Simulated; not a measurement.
The cell whose phonons are given is a generated cell of Rh: the first start was made by placing the elements on the sites of a structure type, and the end was not matched to a known phase here, so it may be hypothetical. Known forms of Rh include space group No. 225.

Phonons of a relaxed structure of Rh by density-functional perturbation theory (low response-accuracy setting, no LO–TO term) at Γ and zone-boundary points with q components 0 or ½ of the primitive reciprocal vectors. Level of theory: r2SCAN (plane waves to 500 eV, PAW, scalar-relativistic). Γ-centred k-mesh 20×20×12, Fermi–Dirac smearing 0.05 eV. The values are rounded to 5 cm⁻¹; in metals and narrow-gap cells they move by 10 % and more with mesh and smearing.

```xyz
2
Lattice="2.7021 0.0000 0.0000 -1.3511 2.3401 0.0000 0.0000 0.0000 4.3549" Properties=species:S:1:pos:R:3 pbc="T T T"
Rh     1.3511     0.7800     1.0887
Rh     0.0000     1.5601     3.2662
```

Space group P6₃/mmc (No. 194), hcp (Mg type).

Problem. Are there soft modes? Where, and how strong?

Solution. No instability shows at these points (nothing beyond 15i cm⁻¹, the threshold used here). Other wavevectors were not sampled, so this does not prove stability.

Problem. Give the phonon wavenumbers.

Solution. 
| q | wavenumbers (cm⁻¹; i marks imaginary) |
|---|---|
| Γ | 0 (×3), 150 (×2), 240 |
| M (½, 0, 0) | 125, 140, 185, 205, 210, 235 |
| A (0, 0, ½) | 105 (×4), 195 (×2) |
| L (½, 0, ½) | 155 (×2), 165 (×2), 230 (×2) |

No spin polarisation in the result.
